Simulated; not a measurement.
GaN in space group P6_3/mmc (No. 194; Ga on 2d, N on 2b) at seven volumes, LDA (plane waves, PAW), shape and atoms relaxed at each. One row is withheld.

| V (Å³/atom) | P (GPa) |
|---|---|
| 14.893 | 2.16 |
| 15.384 | 1.18 |
| 15.875 | 0.48 |
| 16.366 | 0.00 |
| 16.857 | -0.33 |
| 17.348 | -0.54 |
| 17.839 | ? |

Q: Fit the shown pressures and predict the withheld one.

A: P = (3/2)B₀(x^(7/2) − x^(5/2))[1 + (3/4)(B′ − 4)(x − 1)] with x = (V₀/V)^(2/3). Least squares on the six rows gives V₀ = 16.357 Å³/atom, B₀ = 13.5 GPa, B′ = 12.45. At V = 17.839, x = 0.9438 and P = -0.63 GPa. The run itself gave -0.65 GPa.

The first step of the workflow began from a Materials Project structure, measured or hypothetical; the Crystallography Open Database copy checked does not list it. It is not the phase usual at ambient conditions (space group No. 186, 216). Symmetry was held in the LDA relaxation; phonons on a q-mesh show weakly imaginary modes. A crystal of weakly bound layers computed without a dispersion correction: the cell and the soft elastic constants depend strongly on that.

Potentials: the later of the program's two PAW sets.
